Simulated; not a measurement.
Co2Si:
```yaml
crystal:
  lattice:
    - [3.40611, 0.00000, 0.00000]
    - [0.00000, 3.40611, 0.00000]
    - [0.00000, 0.00000, 5.69633]
  atoms:
    - { symbol: Co, position: [0.00000, 0.00000, 0.00000] }
    - { symbol: Co, position: [0.50000, 0.50000, 0.00000] }
    - { symbol: Co, position: [0.50000, 0.00000, 0.34306] }
    - { symbol: Co, position: [0.00000, 0.50000, 0.65694] }
    - { symbol: Si, position: [0.50000, 0.00000, 0.73328] }
    - { symbol: Si, position: [0.00000, 0.50000, 0.26672] }
```
The run is spin-polarised; directions of the spins, atom by atom: ↑ ↑ ↑ ↑ 0 0.

Relaxed with PBEsol. Special points in fractions of this cell's reciprocal vectors: Γ (0.000, 0.000, 0.000); X (0.000, 0.500, 0.000); M (0.500, 0.500, 0.000); Z (0.000, 0.000, 0.500); R (0.000, 0.500, 0.500); A (0.500, 0.500, 0.500).

### Question
List the band energies nearest the Fermi level at these points for PBEsol (plane waves, PAW).

### Answer
In eV from the Fermi level; about four levels below and three above (degenerate sets whole), none deeper than 8.9 eV; points with the same levels are listed once.

```tsv
k	below	above
Γ ↑	-0.85 -0.42 -0.05 -0.05	0.38 4.62 4.83 4.83
X ↑	-1.07 -1.07 -0.21 -0.21	1.03 1.03 4.84 4.84
M ↑	-1.51 -1.51 -0.83 -0.83	0.51 0.51 0.60 0.60
Z ↑	-1.50 -1.50 -1.46 -0.63 -0.42	0.38 2.07 2.07
R ↑	-0.84 -0.84 -0.73 -0.73	3.20 3.20 5.13 5.13
A ↑	-0.81 -0.81 -0.60 -0.60	0.61 0.61 1.42 1.42
Γ ↓	-1.06 -1.06 -0.91 -0.78	0.03 0.03 0.05
X ↓	-0.53 -0.53 -0.16 -0.16	0.56 0.56 1.74 1.74
M ↓	-0.92 -0.92 -0.66 -0.66	0.06 0.06 1.27 1.27
Z ↓	-0.97 -0.76 -0.75 -0.75	0.31 0.47 1.25
R ↓	-0.97 -0.97 -0.47 -0.47	0.07 0.07 0.15 0.15
A ↓	-0.77 -0.77 -0.68 -0.68	0.08 0.08 0.38 0.38
```

Space group P4/nmm. The cell is a constructed one: a structure type filled with these elements; neither database checked (COD, Materials Project) lists it. COD files the formula under space group No. 62. Its standing as an ambient phase is unchecked. The cell was relaxed with PBEsol under the symmetry of its start; whether a distortion lowers the energy is not shown. Magnetic state: ferromagnetic, chosen from 3 collinear starts compared on coarse meshes (ties went to the first, and starts can fall back to one state), not a proven ground state.

Potentials: the earlier of the program's two PAW sets. The files were generated under PBE; for other functionals the program regenerates the frozen cores, and for LDA and PBEsol the local potential too.
